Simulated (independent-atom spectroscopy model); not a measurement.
X-ray reflectivity of Sc / Be / BN / InP

Model calculation of the specular X-ray reflectivity by Parratt recursion with Névot-Croce roughness and Henke factors; no beam divergence or background; θ is the grazing angle of incidence, not 2θ. Photon energy 8047.8 eV; layers from the top.

```csv
layer,density (g/cm³),thickness (nm),roughness of its top (nm)
Sc,2.88,4.55,0.13
Be,1.72,43.2,0.16
BN,1.95,3,0.77
InP,4.81,substrate,0.92
```

(θ (°), log₁₀ R): (0.070, -0.02), (0.090, -0.03), (0.110, -0.03), (0.130, -0.04), (0.150, -0.05), (0.170, -0.07), (0.190, -0.16), (0.210, -0.09), (0.230, -0.24), (0.250, -0.11), (0.270, -0.19), (0.290, -0.54), (0.310, -0.47), (0.330, -0.78), (0.350, -2.14), (0.370, -1.40), (0.390, -1.12), (0.410, -1.43), (0.430, -2.80), (0.450, -1.82), (0.470, -1.53), (0.490, -1.78), (0.510, -2.65), (0.530, -2.25), (0.550, -1.90), (0.570, -2.04), (0.590, -2.67), (0.610, -2.70), (0.630, -2.27), (0.650, -2.31), (0.670, -2.79), (0.690, -3.15), (0.710, -2.67), (0.730, -2.61), (0.750, -2.97), (0.770, -3.59), (0.790, -3.12), (0.810, -2.95), (0.830, -3.23), (0.850, -4.00), (0.870, -3.62), (0.890, -3.33), (0.910, -3.53), (0.930, -4.41), (0.950, -4.09), (0.970, -3.67), (0.990, -3.84), (1.010, -4.77), (1.030, -4.30), (1.050, -3.85)

The reflectivity stays below one half from 0.29° on. Away from its ends the grid shows 12 minima deeper than 0.02 in log₁₀ R, and log₁₀ R is -3.8 at 1.05°.
